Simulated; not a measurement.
Relaxed-ion elastic tensor of ReW (CsCl type, Pm-3m) in GPa (Voigt order), the unnamed program at the PBEsol level (PAW); density 20.26 g/cm³, 15.16 Å³ per atom.

```json
[
 {"": "1", "1": "502", "2": "281", "3": "281", "4": "0.0", "5": "0.0", "6": "0.0"},
 {"": "2", "1": "281", "2": "502", "3": "281", "4": "0.0", "5": "0.0", "6": "0.0"},
 {"": "3", "1": "281", "2": "281", "3": "502", "4": "0.0", "5": "0.0", "6": "0.0"},
 {"": "4", "1": "0.0", "2": "0.0", "3": "0.0", "4": "175", "5": "0.0", "6": "0.0"},
 {"": "5", "1": "0.0", "2": "0.0", "3": "0.0", "4": "0.0", "5": "175", "6": "0.0"},
 {"": "6", "1": "0.0", "2": "0.0", "3": "0.0", "4": "0.0", "5": "0.0", "6": "175"}
]
```

Question: Is the crystal mechanically stable?

Answer: Yes: the smallest eigenvalue of C is 175 GPa.

Question: Work out the Voigt, Reuss and Hill averages.

Answer: K_V = 354, K_R = 354, K_H = 354; G_V = 149, G_R = 142, G_H = 146 GPa.

Question: Give Young's modulus, Poisson's ratio, Pugh's ratio and the universal anisotropy index.

Answer: E = 9KG/(3K + G) = 384 GPa; ν = 0.32; K/G = 2.43 (ductile by the Pugh limit of 1.75); A_U = 5G_V/G_R + K_V/K_R − 6 = 0.26.

Question: Estimate the sound speeds and the Debye temperature.

Answer: v_l = √((K + 4G/3)/ρ) = 5200 m/s, v_t = √(G/ρ) = 2680 m/s, mean 3000 m/s; Θ = (h/k)(3n/4πV)^(1/3) v_m = 361 K.

Question: Give the Zener ratio and Young's modulus along [100], [110] and [111].

Answer: A = 2C44/(C11 − C12) = 1.59; 1/E = S11 − 2(S11 − S12 − S44/2)Γ with Γ = 0, 1/4, 1/3 gives 300, 401, 452 GPa.

Question: Solve the Christoffel equation for the three sound speeds along [100], [110], [111].

Answer: Eigenvalues of C_ijkl n_j n_l equal ρv². In km/s, slowest first: [100] 2.94, 2.94, 4.98; [110] 2.34, 2.94, 5.29; [111] 2.55, 2.55, 5.39.

A made-up cell: these elements were put on the sites of a structure type; neither database checked (COD, Materials Project) lists it. Its standing as an ambient phase is unchecked. The PBEsol relaxation kept the symmetry of its start; of distortions, only those at the zone centre were tested. No spin polarisation was allowed. As this level gives no gap, shear constants depend on the k-mesh and smearing (Fermi–Dirac, 0.1 eV here). Spin–orbit coupling is left out wherever it is not named.

Potentials: the earlier of the program's two PAW sets. The files were generated under PBE; for other functionals the program regenerates the frozen cores, and for LDA and PBEsol the local potential too.
